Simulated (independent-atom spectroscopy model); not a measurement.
Ion backscattering of Ho₂Sn₂O₇

Material: Ho₂Sn₂O₇, density 8.097 g/cm³ (from a DFT-relaxed cell). Calculated for a thin film: kinematic factor at the mean atomic weight, Rutherford cross section in the laboratory frame with L'Ecuyer screening, area = atoms × cross section. Energy loss, isotope splitting and nuclear resonances are left out, resolution is ideal, and atoms about as light as the ion give no peak.

Conditions: 2 MeV ⁷Li ions, scattering angle 170°.

```
energy (keV)  assignment  relative intensity  kinematic factor  cross section (b/sr)
         309           O                 3.4            0.1544                 0.124
        1581          Sn                55.9            0.7907                  7.25
        1689          Ho               100.0            0.8445                  13.0
```
